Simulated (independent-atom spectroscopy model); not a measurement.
Model calculation of the specular X-ray reflectivity by Parratt recursion with Névot-Croce roughness and Henke factors; no beam divergence or background; θ is the grazing angle of incidence, not 2θ. Photon energy 8047.8 eV (λ = 1.5406 Å).

Task: A film of Ni lies on SiC (density 3.21 g/cm³, roughness 0.49 nm). What thickness, density and surface roughness give this curve?

(θ (°), log₁₀ R): (0.070, 0.00), (0.090, 0.00), (0.110, -0.01), (0.130, -0.01), (0.150, -0.01), (0.170, -0.01), (0.190, -0.01), (0.210, -0.01), (0.230, -0.01), (0.250, -0.02), (0.270, -0.02), (0.290, -0.02), (0.310, -0.02), (0.330, -0.03), (0.350, -0.04), (0.370, -0.05), (0.390, -0.13), (0.410, -0.54), (0.430, -0.75), (0.450, -0.97), (0.470, -0.84), (0.490, -1.70), (0.510, -1.27), (0.530, -1.15), (0.550, -1.75), (0.570, -1.94), (0.590, -1.45), (0.610, -1.59), (0.630, -2.37), (0.650, -2.12), (0.670, -1.74), (0.690, -1.89), (0.710, -2.62), (0.730, -2.52), (0.750, -2.05), (0.770, -2.09), (0.790, -2.63), (0.810, -3.08), (0.830, -2.40), (0.850, -2.28)

Result: The curve was made with thickness 44 nm, density 8.56 g/cm³ and roughness 0.62 nm. In a fit the fringe spacing fixes the thickness, the fringe contrast, and the critical angle where the film's is the higher one, the density, and the decay at high angle the roughness. Three successive clear minima on this grid, from 0.63° to 0.81°, give λ/(2Δsin θ) ≈ 49 nm without a refraction correction.
